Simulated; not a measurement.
Data:

Sn (beta-Sn type, space group I4_1/amd)

```
CELL_PARAMETERS angstrom
     -2.91656     2.91656     1.57902
      2.91656    -2.91656     1.57902
      2.91656     2.91656    -1.57902
ATOMIC_POSITIONS crystal
  Sn 0.75000 0.25000 0.50000
  Sn 0.00000 0.00000 0.00000
```

In each cell atom 2 (Sn, nearest neighbour Sn at 3.022 Å; its periodic images, 3.158 Å or more away, move with it) moves by s·(0.000, 0.000, 1.000) (along Cartesian z), the rest being held.

Method: PBEsol (plane waves to 420 eV, PAW, scalar-relativistic). k mesh 13×13×13 (Γ-centred), Fermi-Dirac smearing 0.05 eV. The energy includes the smearing's −TS. With partly filled bands, energies and forces of such displacements shift with the k mesh and the smearing. Sn was relaxed with its symmetry unable to fall. The PAW data are the program's earlier set. The zero of ΔE is the undisplaced structure.

The scan covers s from -0.910 to 0.910 Å in 11 points.

Q: Is the energy the same for equal positive and negative displacements?

A: Even: the same for both signs. With its periodic images moving along, the atom's site symmetry in this cell is -4m2.

Q: What is the energy change at s = 0.910 Å?

A: 50.1 meV/cell.

Q: What force acts on the atom along the line at s = -0.910 Å?

A: -0.045 eV/Å.

Q: What is the force constant k = d²E/ds² of this move at s = 0?

A: 0.41 eV/Å².

Q: With two atoms in the cell this is the zone-centre optical mode. What wavenumber follows?

A: 43 cm⁻¹.

(For displaced atoms, the force is minus the slope of the energy, and its curvature is a force constant, which sets phonon frequencies.)
